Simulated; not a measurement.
## ZnCu: from a starting cell to a relaxed one

The start is a relaxed ZnCu cell, doubled along one cell vector, shaken by Gaussian noise of σ = 0.08 Å a coordinate. The structure is fully relaxed (lattice and positions, P = 0) with PBE (plane waves to 420 eV, PAW, scalar-relativistic). The first steps use a coarse 10×14×7 k-mesh.

Input geometry:
```yaml
crystal:
  lattice:
    - [-1.28534, 2.18222, 2.57596]
    - [1.28534, -2.18222, 2.57596]
    - [2.57068, 4.36445, -5.15193]
  atoms:
    - { symbol: Cu, position: [0.99240, 0.99531, 0.99802] }
    - { symbol: Cu, position: [0.93196, 0.93879, 0.46683] }
    - { symbol: Zn, position: [0.48261, 0.48571, 0.99814] }
    - { symbol: Zn, position: [0.48720, 0.50089, 0.51695] }
```

```yaml
largest_initial_force: 1.01 eV/Å, on Cu2 (atoms numbered as listed)
energy_released: 0.24 eV/atom
volume_change: -9.8 %, from 14.45 to 13.04 Å³/atom
relative_to_the_parent: "It does not go back: it reaches I4₁/amd (No. 141), 0.21 eV/atom below the parent"
Shortest distances (start → end): "The closest pairs of elements (up to four, under 3.6 Å), start → end: Cu–Zn 2.37 → 2.59 Å; Cu–Cu 2.50 → 2.67 Å; Zn–Zn 2.51 → 2.67 Å"
band_gap_at_the_end: zero (metallic)
optimiser_moves: 19
```

Relaxed structure:

Space group I4₁/amd, origin choice 1 (No. 141); a = 3.6570 Å, b = 3.6570 Å, c = 7.8005 Å, α = 90.00°, β = 90.00°, γ = 90.00°

```json
[
 {"atom": "Cu", "site": "4a", "symmetry": "-4m2", "x": "0.0000", "y": "0.0000", "z": "0.0000"},
 {"atom": "Zn", "site": "4b", "symmetry": "-4m2", "x": "0.0000", "y": "0.0000", "z": "0.5000"}
]
```
(The calculation used a cell of 4 atoms; values per cell refer to that cell.)

Final values are on a 18×18×18 k-mesh of the relaxed cell. No spin polarisation in the result.

The relaxed structure here is a generated cell of ZnCu: the first start was made by placing the elements on the sites of a structure type, and the end was not matched to a known phase here, so it may be hypothetical. Known forms of ZnCu include space group No. 221.
